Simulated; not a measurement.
An input for a plane-wave PAW code:

```yaml
crystal:
  lattice:
    - [-2.0053849009, 2.0053849009, 5.6185801075]
    - [2.0053849009, -2.0053849009, 5.6185801075]
    - [2.0053849009, 2.0053849009, -5.6185801075]
  atoms:
    - { symbol: Pa, position: [0.0, 0.0, 0.0], spin: 0.05 }
    - { symbol: Ir, position: [0.75, 0.25, 0.5] }
    - { symbol: Ir, position: [0.25, 0.75, 0.5] }
    - { symbol: As, position: [0.3822505954, 0.3822505954, 0.0] }
    - { symbol: As, position: [0.6177494046, 0.6177494046, 0.0] }
basis:
  ecutwfc: 420
  ecutrho_ratio: 4
kpoints:
  mp_grid: { grid: [10, 10, 10] }
hamiltonian:
  xc: lda
scf:
  occupations: { method: gaussian, width: 0.05 }
  lower_state_search: "off"
output:
  forces: true
  stress: true
  eigenvalues: true
  populations: true
  hubbard: { sites: [{ species: Pa, l: f }] }
magnetization:
  spin_polarized: true
checkpoint:
  read: start.run
```

Launched as:
```sh
dft run input.yaml --threads 4 --pin off --max-ram 6144MiB --backend cpu --events-out ev --progress --plain --runs-dir out
```

The folder start.run holds the converged state of an earlier run on the same cell; the run starts from that state's density and uses only the symmetry operations that the state has.

The start was a prototype's sites filled with these elements, not a measured cell.

Q: About how long does the run take on 4 threads of Arm Neoverse N1, with other jobs on the host, and how much memory does it need?

A: About 46 s, with a peak of 0.89 GiB.

What the program printed, in part:

```
Warning: checkpoint.read: hamiltonian.xc differs: saved pbe, current lda; the SCF iterates under this deck's functional from the saved state
band count auto-derived: 48, from the close of a first SCF at 47 (N_el = 77.0; filled up to band 39; 47 by the electrons, moments and atoms)
Pseudopotentials: kind: paw
Pseudopotential: Pa, paw, valence charge 13, recommended cutoff 420 eV (normal), Pa.paw
Pseudopotential: Ir, paw, valence charge 17, recommended cutoff 420 eV (normal), Ir.paw
Pseudopotential: As, paw, valence charge 15, recommended cutoff 420 eV (normal), As.paw
Crystal: 5 atoms, lattice volume = 90.382 Å³
Basis set: ecut = 420 eV, 1775 PW (Γ), FFT grids on a1+a3, a2+a3, a3
Bands: 47, of which v1, the nominal top of the filled ones, is band 39 counted from 1 (38 counted from 0)
Symmetry: 16 space group operations
Space group: I4/mmm (ITA 139), of the structure as read, at distance tolerance 4.5e-5 Å
Magnetic group: BNS 139.531 (UNI 1191), of the structure as read, at distance tolerance 4.5e-5 Å
k-points: 102 of 1000
Initial density: read from a saved state, or passed on in memory by an earlier SCF of this step, an earlier step, the calling program or the single point that the run made first
Starting moments: Σ|m| = 0.05 μB on 1 of 5 sites; this step starts from the density that it was given
Initial wavefunctions: pseudopotential atomic-orbital guess
Functional: x = slater, c = lda
iter 1 solved again at ethr=1.92e-5 eV; its pass at ethr=3.10e-3 eV (dr2=1.48e-2 eV) is discarded
```

```
SCF iter   1: F=—  HF=-46155.099283 eV  |F-HF|=—  |Δ(HF+E_count)|=         —  Δρ=2.43e-3 (↑2.43e-3 ↓2.43e-3)  dr2=1.52e-2  dr2_m=4.42e-14  M= 0.000 μB ∫|m|=0.000 μB
SCF iter   2: F=—  HF=-46155.096594 eV  |F-HF|=—  |Δ(HF+E_count)|=   2.69e-3  Δρ=1.78e-3 (↑1.78e-3 ↓1.78e-3)  dr2=9.58e-3  dr2_m=2.97e-14  M= 0.000 μB ∫|m|=0.000 μB
SCF iter   3: F=—  HF=-46155.093486 eV  |F-HF|=—  |Δ(HF+E_count)|=   3.11e-3  Δρ=4.62e-4 (↑4.62e-4 ↓4.62e-4)  dr2=1.16e-3  dr2_m=1.51e-14  M= 0.000 μB ∫|m|=0.000 μB
SCF iter   4: F=—  HF=-46155.093297 eV  |F-HF|=—  |Δ(HF+E_count)|=   1.89e-4  Δρ=2.51e-4 (↑2.51e-4 ↓2.51e-4)  dr2=5.72e-4  dr2_m=2.48e-15  M= 0.000 μB ∫|m|=0.000 μB
SCF iter   5: F=—  HF=-46155.093247 eV  |F-HF|=—  |Δ(HF+E_count)|=   5.06e-5  Δρ=1.31e-4 (↑1.31e-4 ↓1.31e-4)  dr2=1.40e-4  dr2_m=2.28e-15  M= 0.000 μB ∫|m|=0.000 μB
SCF iter   6: F=—  HF=-46155.093229 eV  |F-HF|=—  |Δ(HF+E_count)|=   1.75e-5  Δρ=2.34e-5 (↑2.34e-5 ↓2.34e-5)  dr2=5.53e-6  dr2_m=3.92e-14  M= 0.000 μB ∫|m|=0.000 μB
SCF iter   7: F=—  HF=-46155.093228 eV  |F-HF|=—  |Δ(HF+E_count)|=   6.27e-7  Δρ=9.42e-6 (↑9.42e-6 ↓9.42e-6)  dr2=7.07e-7  dr2_m=3.90e-15  M= 0.000 μB ∫|m|=0.000 μB
SCF iter   8: F=—  HF=-46155.093228 eV  |F-HF|=—  |Δ(HF+E_count)|=   1.71e-7  Δρ=3.79e-6 (↑3.79e-6 ↓3.79e-6)  dr2=1.20e-7  dr2_m=1.28e-15  M= 0.000 μB ∫|m|=0.000 μB
SCF iter   9: F=-46155.093228 eV  HF=-46155.093228 eV  |F-HF|=3.70e-8  |Δ(HF+E_count)|=   1.58e-8  Δρ=2.13e-6 (↑2.13e-6 ↓2.13e-6)  dr2=3.98e-8  dr2_m=7.06e-16  M= 0.000 μB ∫|m|=0.000 μB
SCF 1, on 47 bands, converged in 9 iterations: F = -46155.093228 eV; the run's SCF on all bands comes behind
SCF iter   1: F=—  HF=-46155.093228 eV  |F-HF|=—  |Δ(HF+E_count)|=         —  Δρ=2.05e-6 (↑2.05e-6 ↓2.05e-6)  dr2=3.90e-8  dr2_m=9.76e-16  M= 0.000 μB ∫|m|=0.000 μB
SCF iter   2: F=-46155.093228 eV  HF=-46155.093228 eV  |F-HF|=2.28e-9  |Δ(HF+E_count)|=   9.82e-9  Δρ=6.79e-7 (↑6.79e-7 ↓6.79e-7)  dr2=3.10e-9  dr2_m=7.22e-16  M= 0.000 μB ∫|m|=0.000 μB
```

```
SCF 2 converged in 2 iterations: F = -46155.093228 eV  dr2 = 3.10e-9
SCF converged after 11 iterations (9 of them on 47 bands)
Magnetization:  0.0000 μB (38.5000 up, 38.5000 down)
Absolute magnetization: 0.0000 μB (∫|ρ↑−ρ↓|, with the PAW one-centre terms)
Per-site moments (μB) at R_I (Å): [(0.00000, 1.29093), (0.00000, 1.02961), (0.00000, 1.02961), (0.00000, 1.02961), (0.00000, 1.02961)]
Free energy (F): -46155.093228 eV
E sigma→0 (E₀):  -46155.089791 eV
Entropy (-TS):   -0.006874 eV (-1.375 meV/atom)
Fermi energy:    18.895208 eV
--- Per-component energies (eV) ---
  E_band       = -582.987742
  E_kinetic    = 1708.284212
  E_local      = -6708.246045  (includes V_loc(G=0)·N_el)
  E_nonlocal   = -968.336078
  E_hartree    = 3231.725175
  E_xc         = -925.521616
  E_vxc        = -939.037578  (∫ρ·V_xc dr)
  E_paw        = -33514.384349  (= ΣΔE_a)
  E_vpaw       = -139.103003  (= ΣTr[D̂ρ^β])
  E_aug_tail   = 0.000106  (compensation charges beyond the density's cutoff)
  E_ewald      = -8983.853620
  E_core_change = 5.245861  (= ΣΔE_core)
  E_smearing   = -0.006874  (= −TS)
--- Forces (eV/Å), atoms counted from 1 ---
  atom   1  Pa     0.00000000     0.00000000     0.00000000
  atom   2  Ir     0.00000000     0.00000000     0.00000000
  atom   3  Ir     0.00000000     0.00000000     0.00000000
  atom   4  As     0.00000000     0.00000000    -0.41022574
  atom   5  As     0.00000000     0.00000000     0.41022574
--- Stress (GPa, compression-positive) ---
       -9.793618       0.000000       0.000000
        0.000000      -9.793618       0.000000
        0.000000       0.000000      -9.251277
  P = ⅓ Tr σ = -9.6128 GPa (-96.128 kbar)
--- Löwdin populations: 5 sites ---
  site symbol       q [e]    m [muB]
     0     Pa     13.3865     0.0000
     1     Ir     16.6648     0.0000
     2     Ir     16.6648     0.0000
     3     As     14.9152     0.0000
     4     As     14.9152     0.0000
--- Occupation matrices: 1 shell (Löwdin-built; ε = 2.00e-2, provisional) ---
  Pa0 f_5F up     Tr n = 0.9288  λ = 0.085 0.087 0.087 0.161 0.169 0.170 0.170
  Pa0 f_5F dn     Tr n = 0.9288  λ = 0.085 0.087 0.087 0.161 0.169 0.170 0.170
```

In short (LDA): pressure -9.6 GPa, gap on the mesh zero (metallic), no spin moment left, largest force component 0.410 eV/Å.

Spin–orbit coupling, which matters for such heavy elements, is left out.
